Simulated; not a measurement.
**Sn3PbSe4 and its competing phases**

Theory: DFT PBE, scalar-relativistic, plane waves, PAW. All cells share a 420 eV cutoff and Γ-centred k meshes spaced at most about 0.3 Å⁻¹ (2π included). No spin polarisation.

Formation energies are uncorrected and refer to the elements' standard structures at the same level. The references include grey tin.

These are static total energies at zero pressure. Weakly bound directions are ill-defined at this level, which has no dispersion term (SnSe Pnma). Spin–orbit coupling, which can matter for Pb, is left out. The reference form of Se is held partly by dispersion forces, which this level lacks.

The competitors are the elements and 7 reference phases of this chemical system (from databases or known types: PbSe, Sn3Pb, Sn3Se, SnPb, SnPb3, SnSe, SnSe2), relaxed at the same level; other known phases may be missing.

The candidate was reached from: Sn and Pb ordered on rock salt sites.

```
Sn Pb Se
1.0
     4.31502   -6.10276    0.00000
     4.31502    6.10276    0.00000
     0.00000    0.00000    4.31536
Sn Pb Se
3 1 4
Direct
  0.00000 0.50000 0.00000
  0.00000 0.00000 0.50000
  0.50000 0.00000 0.00000
  0.50000 0.50000 0.50000
  0.75532 0.75532 0.00000
  0.75263 0.24737 0.50000
  0.24468 0.24468 0.00000
  0.24737 0.75263 0.50000
```

Q: Into what would it decompose?

A: Its formation energy is -0.463 eV/atom. The lowest competing mixture at this composition is this:

```
phase      space group             source  share of atoms  ΔE_f (eV/atom)
 PbSe  Fm-3m (No. 225)  Materials Project          0.2500          -0.565
 SnSe    Pnma (No. 62)                COD          0.7500          -0.439
```

The mixture lies at -0.470 eV/atom, and the candidate lies 7 meV/atom above it. The candidate matches no cell in the subsets of the Crystallography Open Database and the Materials Project at hand. Checks: imaginary modes on a 1×1×2 q mesh (to 54i cm⁻¹). So it is a saddle point, neither stable nor metastable.
